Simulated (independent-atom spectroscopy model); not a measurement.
# X-ray fluorescence of DyH₃C₃O₆

Material: DyH₃C₃O₆, density 4.017 g/cm³ (from a cell in the Crystallography Open Database). Simulated primary fluorescence of a thick homogeneous sample (Sherman equation, xraylib cascade cross sections); no secondary enhancement or detector response. Only a fixed set of main lines is modelled (Kα, Kβ; from Sc Lℓ, Lη, Lα, Lβ1-4,6,15, Lγ1-3; from Gd Mα and Mβ, which are rough), and Siegbahn partners within 80 eV are merged at their weighted mean. Lines under 1 keV or 0.3 % are left out.

Input settings:

```yaml
task: "xrf"
elements: ["Dy", "H", "C", "O"]
counts: [1, 3, 3, 6]
density: 4.017   # g/cm^3
photon_energy: 15.0   # keV
incidence_angle: 90   # deg
take_off_angle: 30   # deg
```

Conditions: 15 keV photons, incidence 90°, take-off 30° from the surface.

| energy (keV) | assignment | relative intensity | depth (μm) |
| --- | --- | --- | --- |
| 1.291 | Dy Mα1,2 | 0.52 | 0.71 |
| 5.743 | Dy Lℓ | 3.3 | 6.4 |
| 6.491 | Dy Lα1,2 | 100.0 | 8.4 |
| 6.534 | Dy Lη | 1.7 | 8.5 |
| 7.204 | Dy Lβ4 | 13.8 | 10 |
| 7.248 | Dy Lβ1 | 75.9 | 10 |
| 7.370 | Dy Lβ3 | 20.1 | 11 |
| 7.374 | Dy Lβ6 | 1.3 | 11 |
| 7.636 | Dy Lβ2,15 | 23.4 | 12 |
| 8.426 | Dy Lγ1 | 8.5 | 6.7 |
| 8.737 | Dy Lγ2,3 | 4.3 | 5.6 |

The depth is the 1/e sampling depth of each line in this geometry.

No peak is listed for H, C, O: its lines are not excited, lie outside the range or fall under the cut.
